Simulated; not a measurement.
Co₂Si:
```yaml
crystal:
  lattice:
    - [3.44733, 0.00000, 0.00000]
    - [0.00000, 3.44733, 0.00000]
    - [0.00000, 0.00000, 5.67006]
  atoms:
    - { symbol: Co, position: [0.00000, 0.00000, 0.00000] }
    - { symbol: Co, position: [0.50000, 0.50000, 0.00000] }
    - { symbol: Co, position: [0.50000, 0.00000, 0.34003] }
    - { symbol: Co, position: [0.00000, 0.50000, 0.65997] }
    - { symbol: Si, position: [0.50000, 0.00000, 0.73745] }
    - { symbol: Si, position: [0.00000, 0.50000, 0.26255] }
```
The run is spin-polarised.

This is the r²SCAN-relaxed structure.

Question: All from r²SCAN (plane waves, PAW), unless another level is named. Give the Bader charges.

Answer: Co -0.32 to 0.00, Si +0.32 e.

Space group P4/nmm. The cell is a constructed one: a structure type filled with these elements; neither database checked (COD, Materials Project) lists it. COD files the formula under space group No. 62, so this cell is another polymorph or a model. Its standing as an ambient phase is unchecked. The r²SCAN relaxation kept the symmetry of its start; whether a distortion lowers the energy is not shown. Magnetic state: ferromagnetic, chosen from 3 collinear starts compared on coarse meshes (ties went to the first, and starts can fall back to one state), not a proven ground state. Other orbital occupations within this spin state were not tried. For itinerant 3d metals, meta-GGAs of the SCAN family and hybrids are commonly reported to give too large moments.

Potentials: the earlier of the program's two PAW sets. The files were generated under PBE; for other functionals the program regenerates the frozen cores, and for LDA and PBEsol the local potential too.
